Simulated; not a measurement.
# Property card for CdTe

CdTe:
```
CELL_PARAMETERS angstrom
      3.76935     0.00000     0.00000
      0.00000     3.76935     0.00000
      0.00000     0.00000     3.76935
ATOMIC_POSITIONS crystal
  Cd 0.00000 0.00000 0.00000
  Te 0.50000 0.50000 0.50000
```

Space group Pm-3m (No. 221), CsCl type; conventional cell a = b = c = 3.769 Å, α = β = γ = 90.00°.

Method: r²SCAN (plane waves, PAW). Geometry: relaxed at this level of theory. Other levels are named where they apply.

### Cell and energy

```yaml
volume_per_atom: 26.78 Å³
density: 7.44 g/cm³
Formation energy from the elements (no fitted shifts): 0.068 eV/atom
```

### Electronic structure

```yaml
electronic_character: metallic (no gap)
Density of states at the Fermi level: 0.80 states/eV per atom (mean over ±0.08 eV)
Gap with spin–orbit coupling: none (metallic)
```

### Mechanics

```yaml
Bulk modulus (Birch–Murnaghan fit): 49.7 GPa
Pressure derivative B′: 5.1
Elastic constants (relaxed ions, GPa): C11 = 43.8, C12 = 52.6, C44 = -12.2
mechanical_stability: unstable (C has a negative eigenvalue)
```

### Charges

```yaml
bader_charges: Cd +0.56, Te -0.56 e
```

The start of the workflow was typed in or built on a structure type; neither database checked (COD, Materials Project) lists it. It is not the phase usual at ambient conditions (space group No. 216). The r²SCAN relaxation kept the symmetry of its start. The volume moved by 17 % from the start of the relaxation. As this level gives no gap, shear constants depend on the k-mesh and smearing (Fermi–Dirac, 0.1 eV here). The references are the lowest solids computed at this level, not always the standard phases. Spin–orbit coupling is left out wherever it is not named.

Potentials: the earlier of the program's two PAW sets. The files were generated under PBE; for other functionals the program regenerates the frozen cores, and for LDA and PBEsol the local potential too.
